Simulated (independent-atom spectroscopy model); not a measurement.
## Photoelectron survey of Na₆S₂ClO₈F

Material: Na₆S₂ClO₈F, density 2.563 g/cm³ (from a DFT-relaxed cell). Simulated without chemical shifts from Dirac-Slater cross sections, dipole angular factors and TPP-2M paths; analyser transmission is flat. The TPP-2M gap parameter is set to 0, which shortens the paths if the solid is an insulator. At this photon energy non-dipole terms are ignored and TPP-2M is extrapolated. Listed are full shells bound by more than 14 eV, with kinetic energy above 150 eV and area above 1 % of the strongest (a doublet is listed only if both partners pass the cuts on binding and kinetic energy, and then whole if its stronger partner passes 1 %); Auger lines and the 2s levels of N, O and F are left out, and shallow levels are bands in real solids.

Input settings:

```yaml
task: "xps"
elements: ["Na", "S", "Cl", "O", "F"]
counts: [6, 2, 1, 8, 1]
density: 2.563   # g/cm^3
photon_energy: 9251.7   # eV
source_analyser_angle: 54.7   # deg
valence_electrons: 80
tpp_gap_parameter: 0.0   # eV
```

Conditions: photon energy 9251.7 eV, 54.7° between source and analyser.

| binding energy (eV) | assignment | relative intensity |
| --- | --- | --- |
| 63.5 | Na 2s | 5.1 |
| 162.5 | S 2p3/2 | 1.1 |
| 163.6 | S 2p1/2 | 0.60 |
| 230.9 | S 2s | 8.6 |
| 270.0 | Cl 2s | 5.4 |
| 532.0 | O 1s | 29.1 |
| 685.4 | F 1s | 5.9 |
| 1070.8 | Na 1s | 79.2 |
| 2472.0 | S 1s | 100.0 |
| 2822.0 | Cl 1s | 60.1 |

Question: How do the shares of the listed intensity compare with the atomic fractions?

Answer: S: 37.4 % of the intensity, 11.1 % of the atoms; Na: 28.5 % of the intensity, 33.3 % of the atoms; Cl: 22.2 % of the intensity, 5.6 % of the atoms; O: 9.9 % of the intensity, 44.4 % of the atoms; F: 2.0 % of the intensity, 5.6 % of the atoms. Subshell cross sections and mean free paths differ from peak to peak.
